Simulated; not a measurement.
A run. Input:

Input:
```yaml
crystal:
  lattice:
    - [0.0, 2.2975369131, 2.2975369131]
    - [2.2975369131, 0.0, 2.2975369131]
    - [2.2975369131, 2.2975369131, 0.0]
  atoms:
    - { symbol: Zr, position: [0.5, 0.5, 0.5] }
    - { symbol: N, position: [0.0, 0.0, 0.0] }
kpoints:
  mp_grid: { grid: [15, 15, 15] }
  band_path:
    path:
      - [[0.0, 0.0, 0.0], [0.5, 0.0, 0.5], [0.625, 0.25, 0.625]]  # Γ-X-U
      - [[0.375, 0.375, 0.75], [0.0, 0.0, 0.0], [0.5, 0.5, 0.5], [0.5, 0.25, 0.75], [0.5, 0.0, 0.5]]  # K-Γ-L-W-X
    npoints: 18
basis: { xc_grid: 2 }
hamiltonian:
  xc: pbe
  pseudopotentials: { paw: { folder: ./paw }, kind: paw }
scf:
  n_extra_bands: 8
  convergence: { dr2_threshold: 0.0000000001 }
  occupations: { method: gaussian, width: 0.05 }
checkpoint: { write: metal.run }
output:
  forces: true
  stress: true
  eigenvalues: true
  cutoff_correction: 700 eV
  dos:
    e_range: [-15.0, 12.0]
    de: 0.05
    nscf_kmesh: { grid: [23, 23, 23] }
    projected: { site_lists: { cell: [N, Zr] } }
```

Output (shortened):

```
Pseudopotential: Zr, paw, valence charge 12
Pseudopotential: N, paw, valence charge 5
Functional definition: PBE
Crystal: 2 atoms, lattice volume = 24.256 Å³
Basis set: ecut = 420 eV, 459 PW (Γ), exchange–correlation on 48×48×48 points (8 copies of the dense FFT grid, shifted against one another)
Bands: 17, of which v1, the nominal top of the filled ones, is band 9 counted from 1 (8 counted from 0)
Symmetry: 48 space group operations
Space group: Fm-3m (ITA 225), of the structure as read, at distance tolerance 2.9e-5 Å
k-points: 120 of 3375
SCF iter   1: F=—  HF=-4571.422013 eV  |F-HF|=—  |Δ(HF+E_count)|=         —  Δρ=4.37e-2  dr2=5.79e-1  ethr=3.10e-3  ⟨swp⟩=5.2  Hψ=9701  notcnv=0  defer=8
preconditioner: auto → none
SCF iter   2: F=—  HF=-4571.395545 eV  |F-HF|=—  |Δ(HF+E_count)|=   2.65e-2  Δρ=3.22e-2  dr2=3.40e-1  ethr=3.10e-3  ⟨swp⟩=1.0  Hψ=3000  notcnv=0  defer=11
SCF iter   3: F=—  HF=-4571.333709 eV  |F-HF|=—  |Δ(HF+E_count)|=   6.18e-2  Δρ=2.12e-3  dr2=3.39e-4  ethr=2.00e-3  ⟨swp⟩=2.3  Hψ=2640  notcnv=0  defer=23
SCF iter   4: F=—  HF=-4571.334401 eV  |F-HF|=—  |Δ(HF+E_count)|=   6.93e-4  Δρ=4.30e-4  dr2=5.24e-5  ethr=2.00e-6  ⟨swp⟩=2.9  Hψ=3451  notcnv=0  defer=341
SCF iter   5: F=—  HF=-4571.334396 eV  |F-HF|=—  |Δ(HF+E_count)|=   4.78e-6  Δρ=4.71e-5  dr2=2.03e-7  ethr=3.08e-7  ⟨swp⟩=2.4  Hψ=2520  notcnv=0  defer=341
SCF iter   6: F=—  HF=-4571.334396 eV  |F-HF|=—  |Δ(HF+E_count)|=   2.18e-7  Δρ=7.90e-6  dr2=7.69e-9  ethr=1.19e-9  ⟨swp⟩=2.6  Hψ=2713  notcnv=0  defer=343
SCF iter   7: F=—  HF=-4571.334396 eV  |F-HF|=—  |Δ(HF+E_count)|=   2.72e-9  Δρ=1.33e-6  dr2=2.05e-10  ethr=4.53e-11  ⟨swp⟩=2.0  Hψ=2710  notcnv=0  defer=343
SCF iter   8: F=-4571.334396 eV  HF=-4571.334396 eV  |F-HF|=0.00e0  |Δ(HF+E_count)|=  6.64e-11  Δρ=1.62e-7  dr2=3.20e-12  ethr=1.00e-12  ⟨swp⟩=8.0  Hψ=8114  notcnv=0
SCF 1 converged in 8 iterations: F = -4571.334396 eV  dr2 = 3.20e-12
NSCF: frozen V_eff on 110 k-points
NSCF: frozen V_eff on 364 k-points
SCF converged after 8 iterations
Free energy (F): -4571.334396 eV
Harris-Foulkes:  -4571.334396 eV  (|F-HF|=0.00e0)
Internal energy: -4571.333547 eV  (E = F + TS)
E sigma→0 (E₀):  -4571.333972 eV
Entropy (-TS):   -0.000850 eV (-0.425 meV/atom)
Estimated correction to a cutoff of 700 eV: -0.002891 eV
Fermi energy:    17.543146 eV
--- Per-component energies (eV) ---
  E_band       = -28.605935
  E_kinetic    = 447.282787
  E_local      = -591.376008  (includes V_loc(G=0)·N_el)
  E_nonlocal   = 108.263480
  E_hartree    = 191.123912
  E_xc         = -216.275283
  E_vxc        = -261.053427  (∫ρ·V_xc dr)
  E_paw        = -3091.392674  (= ΣΔE_a)
  E_vpaw       = -113.971429  (= ΣTr[D̂ρ^β])
  E_aug_tail   = 0.000870  (compensation charges beyond the density's cutoff)
  E_ewald      = -1418.960631
  E_smearing   = -0.000850  (= −TS)
  E_closure    =  0.000000  (closes the sum)
  Σ components = -4571.334396   (vs F -4571.334396, Δ=0.00e0)
  [band-id]    e_kinetic+e_local+e_nonlocal+2·e_hartree+e_vxc+e_vpaw+e_augmentation_tail = -28.605902   (vs E_band -28.605935, Δ=3.30e-5)
--- Forces (eV/Å), atoms counted from 1 ---
  atom   1  Zr     0.00000000     0.00000000     0.00000000
  atom   2  N      0.00000000     0.00000000     0.00000000
  max |Σ_I F_I| component: 0.0 eV/Å
--- Stress (GPa, compression-positive) ---
        0.000349       0.000000       0.000000
        0.000000       0.000349       0.000000
        0.000000       0.000000       0.000349
  P = ⅓ Tr σ = 0.0003 GPa (0.003 kbar)
--- Band table (eV; the first three rows and the last of 120) ---
  k-point 0: bands = ["-32.0834", "-9.7085", "-9.7085", "-9.7085", "1.2706", "14.8789", "14.8789", "14.8789", "17.1267", "17.1267", "17.1267", "19.0919", "19.0919", "20.3283", "26.6744", "39.8595", "39.8595"]
  k-point 1: bands = ["-32.0776", "-9.7633", "-9.7125", "-9.7125", "1.3602", "14.4893", "14.6152", "14.6152", "17.2631", "17.2631", "17.2635", "19.4224", "19.4224", "20.5974", "26.9739", "38.7410", "39.2643"]
  k-point 2: bands = ["-32.0610", "-9.9147", "-9.7239", "-9.7239", "1.6132", "13.6281", "14.0342", "14.0342", "17.5175", "17.6120", "17.6120", "20.2528", "20.2528", "21.2827", "27.7892", "36.9655", "37.8126"]
  k-point 119: bands = ["-31.9023", "-10.3637", "-10.3337", "-10.0934", "2.4108", "12.0643", "12.7786", "12.7946", "18.2186", "18.8896", "21.9668", "22.1358", "23.4253", "28.8438", "29.0378", "29.5492", "32.9955"]
```

Cost: about 10 core-seconds (a rough figure) on shared cores.

The cell was relaxed with PBE under the symmetry of its start. No spin polarisation was allowed. With an odd number of electrons in the cell and no spin polarisation, the count alone makes it a metal. Spin–orbit coupling is left out wherever it is not named.

Potentials: the earlier of the program's two PAW sets.

The program is a plane-wave DFT code.
